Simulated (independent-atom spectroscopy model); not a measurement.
# Data sheet for MoSe₂ from an independent-atom model

Density 6.9 g/cm³ (nominal value); formula mass 254 g/mol; mass fractions Mo 37.8 %, Se 62.2 %.

**Microprobe k-ratios.** k-ratios are calculated against notional pure-element standards by Monte Carlo with 8000 tracks; absorption is included, secondary fluorescence is not, and H to Be give no line.

Beam 5 keV at normal incidence, take-off angle 40°.

| line | mass share (%) | k-ratio | k / mass fraction | escaping fraction | mean depth (nm) |
| --- | --- | --- | --- | --- | --- |
| Mo Lα | 37.8 | 0.362 | 0.96 | 0.95 | 33 |
| Se Lα | 62.2 | 0.618 | 0.99 | 0.94 | 40 |

**Microprobe k-ratios.** Simulated microprobe data: single-scattering Monte Carlo (8000 tracks, Dirac elastic cross sections, Joy-Luo stopping), k-ratios against notional pure-element standards, absorption on the way out, no fluorescence or Coster-Kronig feeding. H to Be give no line.

Beam 25 keV at normal incidence, take-off angle 40°.

| line | mass share (%) | k-ratio | k / mass fraction | escaping fraction | mean depth (nm) |
| --- | --- | --- | --- | --- | --- |
| Mo Lα | 37.8 | 0.240 | 0.64 | 0.43 | 610 |
| Se Lα | 62.2 | 0.501 | 0.81 | 0.43 | 630 |

**Microprobe k-ratios.** k-ratios are calculated against notional pure-element standards by Monte Carlo with 8000 tracks; absorption is included, secondary fluorescence is not, and H to Be give no line.

Beam 25 keV at normal incidence, take-off angle 52.5°.

```csv
line,mass share (%),k-ratio,k / mass fraction,escaping fraction,mean depth (nm)
Mo Lα,37.8,0.255,0.67,0.49,600
Se Lα,62.2,0.512,0.82,0.49,630
```

**Electron backscattering and penetration.** Simulated by single-scattering Monte Carlo in a thick homogeneous target (6000 tracks per energy, so values carry statistical noise): Dirac partial-wave elastic cross sections of free atoms and continuous slowing down by the Joy-Luo formula, without straggling or secondary electrons. Tracks are followed down to 3 % of the beam energy or 100 eV, whichever is larger.

Beam tilt 45° from the normal.

```tsv
beam (keV)	backscatter coefficient	mean exit energy / beam energy	depth holding 99 % of tracks (nm)	median deposition depth (nm)	radius holding 90 % of exits (nm)
5	0.44	0.74	140	38	82
25	0.45	0.76	1800	530	1100
50	0.46	0.76	6000	1700	3500
```

**Electron backscattering and penetration.** Simulated by single-scattering Monte Carlo in a thick homogeneous target (6000 tracks per energy, so values carry statistical noise): Dirac partial-wave elastic cross sections of free atoms and continuous slowing down by the Joy-Luo formula, without straggling or secondary electrons. Tracks are followed down to 3 % of the beam energy or 100 eV, whichever is larger.

Beam tilt 45° from the normal.

| beam (keV) | backscatter coefficient | mean exit energy / beam energy | depth holding 99 % of tracks (nm) | median deposition depth (nm) | radius holding 90 % of exits (nm) |
| --- | --- | --- | --- | --- | --- |
| 2 | 0.43 | 0.72 | 38 | 9.7 | 20 |
| 3 | 0.44 | 0.73 | 65 | 17 | 37 |
| 50 | 0.45 | 0.76 | 5800 | 1700 | 3600 |

Timing: 5 timed runs behind this took 0.18 to 1.9 s of wall time each (median 0.97 s), on one thread of Intel Xeon at 2.6 GHz (Ice Lake). The hosts were shared with other jobs, which can slow a run.
